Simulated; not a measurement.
input.yaml:

```yaml
crystal:
  lattice:
    - [3.613222523, 0.0, 0.0]
    - [0.0, 3.613222523, 0.0]
    - [0.0, 0.0, 5.8914685313]
  atoms:
    - { symbol: Cm, position: [0.0, 0.5, 0.0], spin: 6.41 }
    - { symbol: Cm, position: [0.5, 0.0, 0.5], spin: 6.41 }
    - { symbol: C, position: [0.0, 0.0, 0.25] }
    - { symbol: C, position: [0.0, 0.0, 0.75] }
basis:
  ecutwfc: 420
  ecutrho_ratio: 4
kpoints:
  mp_grid: { grid: [8, 8, 6] }
hamiltonian:
  xc: pbesol
scf:
  occupations: { method: gaussian, width: 0.05 }
output:
  forces: true
  stress: true
  eigenvalues: true
  populations: true
magnetization:
  spin_polarized: true
relax:
  f_tol: 0.04
  max_steps: 40
  cell: { stress_tol: 0.4, fix: [volume] }
```

This is a trial structure made by placing the elements on a prototype's sites, so it needn't be the stable form.

Q: Before reading the output: what should come out?

A: Energy lowered by 0.4 meV/atom, pressure -3.1 GPa, gap on the mesh zero (metallic), site spin moments Cm 5.77; C -0.42 μB (PBEsol, scalar-relativistic).

What the program printed, in part:

```
Pseudopotentials: kind: paw
Pseudopotential: Cm, paw, valence charge 18, recommended cutoff 420 eV (normal), Cm.paw
Pseudopotential: C, paw, valence charge 4, recommended cutoff 420 eV (normal), C.paw
Crystal: 4 atoms, lattice volume = 76.915 Å³
Basis set: ecut = 420 eV, 1507 PW (Γ), exchange–correlation on 50×50×80 points (8 copies of the dense FFT grid, shifted against one another)
Bands: 35, of which v1, the nominal top of the filled ones, is band 22 counted from 1 (21 counted from 0)
Symmetry: 16 space group operations
Space group: P42/mmc (ITA 131), of the structure as read, at distance tolerance 4.3e-5 Å
Magnetic group: BNS 131.435 (UNI 1095), of the structure as read, at distance tolerance 4.3e-5 Å
k-points: 60 of 384
Initial density: superposition of atomic densities (chi_scale 0.1, normalization cell, long waves kept (reshape's long-wave potential 0.00 eV rms))
Starting moments: Σ|m| = 12.82 μB on 2 of 4 sites
Initial wavefunctions: pseudopotential atomic-orbital guess
Functional: x = pbesol(κ = 0.804, μ = 0.12346), c = pbesol(β = 0.046)
```

SCF trace (energy estimate counted from the last row; the run made several SCF loops, for ionic steps, more bands or searches for a lower state, numbered loop.iteration):
```tsv
iteration	ΔE (eV)	density residual (eV)	M (μB)
1.1	-1.781	8.22e0	11.985
1.2	-0.664	3.16e0	12.011
1.3	0.018	1.89e-1	12.121
1.4	0.010	3.65e-2	12.074
1.5	0.007	1.01e-2	12.081
1.6	2.7e-03	1.69e-3	12.129
1.7	2.0e-03	5.24e-4	12.150
1.8	1.8e-03	6.33e-5	12.162
1.9	1.7e-03	3.57e-5	12.173
1.10	1.7e-03	4.95e-6	12.180
1.11	1.7e-03	3.34e-7	12.182
1.12	1.7e-03	3.36e-9	12.182
1.13	1.7e-03	3.77e-9	12.182
…	…	…	…
3.3	0.000	3.07e-9	12.249
3.4	0.000	1.56e-9	12.249
3.5	0.000	2.82e-9	12.249
3.6	0.000	4.13e-10	12.249
```

```
SCF converged after 6 iterations
Magnetization: 12.2491 μB (28.1246 up, 15.8754 down)
Absolute magnetization: 14.0878 μB (∫|ρ↑−ρ↓|, with the PAW one-centre terms)
Per-site moments (μB) at R_I (Å): [(5.77007, 0.96244), (5.77007, 0.96244), (-0.41744, 0.96244), (-0.41744, 0.96244)]
Free energy (F): -32478.656415 eV
E sigma→0 (E₀):  -32478.653335 eV
Entropy (-TS):   -0.006160 eV (-1.540 meV/atom)
Fermi energy:    12.563573 eV
--- Forces (eV/Å), atoms counted from 1 ---
  atom   1  Cm     0.00000000     0.00000000     0.00000000
  atom   2  Cm     0.00000000     0.00000000     0.00000000
  atom   3  C      0.00000000     0.00000000     0.00000000
  atom   4  C      0.00000000     0.00000000     0.00000000
--- Stress (GPa, compression-positive) ---
       -3.097083       0.000000       0.000000
        0.000000      -3.097083       0.000000
        0.000000       0.000000      -3.191599
  P = ⅓ Tr σ = -3.1286 GPa (-31.286 kbar)
--- Band table (eV; the first three rows and the last of 120) ---
  k-point 0 ↑: bands = ["-37.9316", "-37.9089", "-8.4981", "-7.8662", "-7.8662", "-7.6803", "-7.6299", "-7.6299", "2.5587", "5.9753", "8.3705", "10.1563", "10.2870", "10.2870", "10.5579", "10.7404", "10.7520", "10.8291", "10.8291", "10.8715", "10.8851", "10.8851", "10.9229", "10.9229", "11.0669", "11.0982", "11.0982", "11.5393", "12.3786", "15.1637", "15.1637", "15.6580", "16.4829", "18.3126", "18.7011"]
  k-point 1 ↑: bands = ["-37.9300", "-37.9104", "-8.4498", "-7.8563", "-7.8563", "-7.7430", "-7.6405", "-7.6405", "2.7391", "5.6103", "8.6448", "10.0661", "10.2892", "10.2892", "10.6110", "10.6511", "10.6511", "10.7354", "10.8443", "10.8837", "10.8852", "10.8852", "10.9636", "10.9636", "11.0528", "11.3317", "11.3317", "11.6328", "12.3126", "14.7182", "14.8885", "14.8885", "17.2103", "17.6980", "18.3893"]
  k-point 2 ↑: bands = ["-37.9259", "-37.9145", "-8.3139", "-7.9075", "-7.8328", "-7.8328", "-7.6652", "-7.6652", "3.2452", "4.8333", "9.1539", "9.8760", "10.2953", "10.2953", "10.5019", "10.5019", "10.6428", "10.6995", "10.9015", "10.9015", "10.9176", "10.9505", "10.9505", "11.0152", "11.1745", "11.7102", "11.7102", "11.9229", "12.0928", "13.5501", "14.3602", "14.3602", "17.3247", "17.6209", "18.6049"]
  k-point 59 ↓: bands = ["-34.5141", "-34.5141", "-6.3456", "-6.3456", "-5.8198", "-5.8198", "-5.5146", "-5.5146", "4.6940", "4.6940", "10.3991", "10.3991", "10.8107", "10.8107", "12.5437", "12.5437", "13.9780", "13.9780", "14.1919", "14.1919", "14.3830", "14.3830", "14.4503", "14.4503", "14.6649", "14.6649", "14.9277", "14.9277", "15.1617", "15.1617", "15.4251", "15.4251", "18.8016", "18.8016", "20.5010"]
--- Relaxed structure (2 steps of the walk, 2 accepted, 1 SCFs on fresh bases) ---
  F+E_penalty+E_count = -32478.65641505 eV   max|allowed force component| = 1.249e-16 eV/Å   (the final SCF, on the basis selected at the relaxed cell)
  cell:  # Å, volume = 76.9153 Å³
    - [3.59635, 0.00000, 0.00000]
    - [0.00000, 3.59635, 0.00000]
    - [0.00000, 0.00000, 5.94688]
  atoms:
    - { symbol: Cm, position: [0.00000, 0.5, 0.00000] }
    - { symbol: Cm, position: [0.5, 0.00000, 0.5] }
    - { symbol: C, position: [0.00000, 0.00000, 0.25] }
    - { symbol: C, position: [0.00000, 0.00000, 0.75000] }
--- Löwdin populations: 4 sites ---
  site symbol       q [e]    m [muB]
     0     Cm     17.7081     6.6802
     1     Cm     17.7081     6.6802
     2      C      4.2627    -0.5619
     3      C      4.2627    -0.5619
```

Without a U the 5f levels of Cm lie too near the Fermi level, so their share of the states there, and what hangs on it, is overstated. No spin–orbit coupling, a notable omission for heavy elements. Site moments are of spin, integrated over atomic spheres. No antiparallel order was tried.

A lower state of the open shells can't be excluded.

Of two timed runs behind this (inputs of 4 atoms), the shorter took 17 s of wall time and the longer 22 s, on 4 threads (processor not recorded). For example: PBEsol fixed-volume relaxation, 22 s. The program was a development build.
